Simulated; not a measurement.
Cu3N (ReO3 type, space group Pm-3m)

```
CELL_PARAMETERS angstrom
      3.78721     0.00000     0.00000
      0.00000     3.78721     0.00000
      0.00000     0.00000     3.78721
ATOMIC_POSITIONS crystal
  N  0.00000 0.00000 0.00000
  Cu 0.50000 0.00000 0.00000
  Cu 0.00000 0.00000 0.50000
  Cu 0.00000 0.50000 0.00000
```

Scan: atom 1 (N, nearest neighbour Cu at 1.894 Å; its periodic images, 3.8 Å or more away, move with it) is displaced along Cartesian x, direction (1.000, 0.000, 0.000) in Cartesian axes, by s. The other atoms stay.

Method: r2SCAN (plane waves to 500 eV, PAW, scalar-relativistic). k mesh 7×7×7 (Γ-centred), Fermi-Dirac smearing 0.05 eV. F∥ is the force on the atom along that direction. Cu3N is run without spin polarisation. Cu3N was relaxed with its symmetry unable to fall.

```tsv
s (Å)	F∥ (eV/Å)
-0.190	___
-0.152	3.250
-0.114	2.321
-0.076	___
-0.038	0.730
0.000	0.000
0.038	-0.730
0.076	___
0.114	-2.321
0.152	-3.250
0.190	___
```

Question: What belongs in the gaps?

Answer: 
- -0.190, F∥ (eV/Å): 4.316
- -0.076, F∥ (eV/Å): 1.493
- 0.076, F∥ (eV/Å): -1.493
- 0.190, F∥ (eV/Å): -4.316

(For displaced atoms, the force is minus the slope of the energy, and its curvature is a force constant, which sets phonon frequencies.)
